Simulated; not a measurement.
From formation energies to a reaction energy: SiGeW3

Theory: DFT PBE, scalar-relativistic, plane waves, PAW. Settings: cutoff 420 eV, Γ-centred meshes spaced at most about 0.3 Å⁻¹, and about 0.25 Å⁻¹ or finer for metals (2π included), Gaussian smearing. No spin polarisation.

The zero of energy is the elements' standard structures at the same level; no fitted shifts are applied.

All energies are static (0 K, no zero-point motion). These runs have no spin–orbit coupling, which can matter for W.

A trial structure of SiGeW3 (reached from: random cell; relaxed: space group P4mm (No. 99), a = 3.648 Å, c = 6.901 Å) has a formation energy of 0.481 eV/atom. At its composition the lowest mixture among the elements and 9 reference phases computed alike (others may be missing) consists of these:

| phase | source | ΔE_f (eV/atom) |
| --- | --- | --- |
| Ge (solid) | element | -0.003 |
| W (solid) | element | 0.000 |
| Si2W (I4/mmm) | Materials Project | -0.339 |

The lowest database cell of Ge (-0.003) lies slightly below the reference, hence the non-zero entry.

Task: Write the balanced decomposition and find its energy per atom, per formula unit and per mole of formula units.

Result: Balancing Si, Ge and W gives 2 SiGeW3 → 2 Ge + 5 W + Si2W. The left side holds 10 atoms, and the products take 2/10 (Ge), 5/10 (W) and 3/10 (Si2W) of them. The mixture therefore lies at 2/10 × (-0.003) + 5/10 × (0.000) + 3/10 × (-0.339) = -0.102 eV/atom. The reaction energy is -0.102 − (0.481) = -0.583 eV/atom. Times 5 atoms that is -2.915 eV per SiGeW3, and times 96.485 it is -281 kJ per mole of SiGeW3. Decomposition is downhill, so the trial structure is unstable against this mixture.
